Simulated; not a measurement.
HfN (rock salt), relaxed and computed with several functionals (plane waves, PAW). Much of their spread follows the volume that each gives.

```json
[
 {"functional": "LDA", "V (Å³/atom)": "11.15", "B₀ by P(V) fit (GPa)": "301"},
 {"functional": "r²SCAN", "V (Å³/atom)": "11.59", "B₀ by P(V) fit (GPa)": "?"},
 {"functional": "PBEsol", "V (Å³/atom)": "11.40", "B₀ by P(V) fit (GPa)": "284"},
 {"functional": "PBE", "V (Å³/atom)": "11.76", "B₀ by P(V) fit (GPa)": "263"}
]
```

Question: Fit a straight line to ln B₀ against ln V and predict the withheld value.

Answer: Least squares on the 3 shown rows: ln B₀ = -2.53 × ln V + (11.807), with a scatter of 0 %. For r²SCAN this gives 273. The run itself gave 282, outside the scatter: the line misses something about this case.

All cells were relaxed under the symmetry of their starts (and spin orders); stability against distortions was not tested throughout. Rows with no word on spin ran without spin polarisation. Scalar-relativistic: spin–orbit coupling is off unless named, which matters more the heavier the elements.

Potentials: the earlier of the program's two PAW sets. The files were generated under PBE; for other functionals the program regenerates the frozen cores, and for LDA and PBEsol the local potential too.

The program is a plane-wave DFT code.
